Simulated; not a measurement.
BaF₂:
```xyz
3
Lattice="4.2090 0.0000 0.0000 -2.1045 3.6451 0.0000 0.0000 0.0000 30.0000" Properties=species:S:1:pos:R:3 pbc="T T F"
F      2.1045     1.2150    14.0279
Ba     0.0000     0.0000    15.0000
F      0.0000     2.4300    15.9721
```
Free-standing layer in the xy plane with vacuum along z and no interaction between images.

In-plane strain on the PBE-relaxed layer, atoms relaxed; DFT-PBE with PAW potentials. Band edges on the k-mesh, from the upper vacuum level. Strained cells keep their symmetry and size, so buckling under compression is not allowed; words on stability below refer to the unstrained layer.

| strain x / y (%) | ΔE (meV/atom) | tension xx (N/m) | tension yy (N/m) | thickness (Å) | VBM (eV) | CBM (eV) |
|---|---|---|---|---|---|---|
| -4 / -4 | 25.5 | -2.12 | -2.12 | 2.16 | -8.13 | -1.50 |
| -2 / -2 | 6.3 | -1.01 | -1.01 | 2.05 | -7.93 | -1.48 |
| -1 / 0 | … | … | … | … | … | … |
| 0 / 0 | 0.0 | -0.01 | -0.01 | 1.94 | -7.73 | -1.46 |
| 1 / 0 | … | … | … | … | … | … |
| 2 / 2 | 5.8 | 0.89 | 0.89 | 1.84 | -7.48 | -1.44 |
| 4 / 4 | 22.8 | 1.68 | 1.68 | 1.74 | -7.23 | -1.43 |

Q: What belongs in the gaps?

A: 
- 1 / 0, ΔE (meV/atom): 0.5
- 1 / 0, tension xx (N/m): 0.35
- 1 / 0, tension yy (N/m): 0.09
- 1 / 0, thickness (Å): 1.92
- 1 / 0, VBM (eV): -7.66
- 1 / 0, CBM (eV): -1.45
- -1 / 0, ΔE (meV/atom): 0.6
- -1 / 0, tension xx (N/m): -0.38
- -1 / 0, tension yy (N/m): -0.12
- -1 / 0, thickness (Å): 1.97
- -1 / 0, VBM (eV): -7.78
- -1 / 0, CBM (eV): -1.46

Space group P-3m1 (1T MX2-type). The layer was typed in or built on a layer type; whether it exists free-standing was not checked. Symmetry was held in the PBE relaxation; whether a distortion lowers the energy is not shown. Spin–orbit coupling is left out wherever it is not named.

Potentials: the later of the program's two PAW sets.
